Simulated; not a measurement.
The relaxed structure here is a generated cell of Pt: the first start was made by placing the elements on the sites of a structure type, and the end was not matched to a known phase here, so it may be hypothetical. Known forms of Pt include space group No. 225.

One stationary structure of Pt. Space group I4/mmm (No. 139), AFLOW prototype A_tI2_139_a (A_a). Level of theory: PBEsol (plane waves to 420 eV, PAW, scalar-relativistic).

```cif
data_Pt2
_chemical_formula_sum 'Pt2'
_space_group_name_H-M_alt 'I4/mmm'
_space_group_IT_number 139
_space_group_name_Hall '-I 4 2'
_cell_length_a 3.35262
_cell_length_b 3.35262
_cell_length_c 2.70433
_cell_angle_alpha 90.000
_cell_angle_beta 90.000
_cell_angle_gamma 90.000
loop_
_atom_site_label
_atom_site_type_symbol
_atom_site_symmetry_multiplicity
_atom_site_Wyckoff_symbol
_atom_site_fract_x
_atom_site_fract_y
_atom_site_fract_z
_atom_site_occupancy
Pt1 Pt 2 b 0.00000 0.00000 0.50000 1
```
(The calculation used a cell of 1 atom; values per cell refer to that cell.)

```json
{
 "volume_per_atom": "15.20 Å³",
 "band_gap": "zero (metallic)",
 "Density of states at the Fermi level": "about 1.0 states/eV/atom (0.05 eV Fermi–Dirac broadening, 22×22×22 k-mesh)",
 "shortest_distances": "Pt–Pt 2.70 Å",
 "k-mesh": "22×22×22"
}
```

No spin polarisation in the result.

It was reached from a disturbed copy of a I-43d (No. 220) cell (AFLOW prototype A_cI16_220_c (as in Li)), against which it lies -0.10 eV/atom.
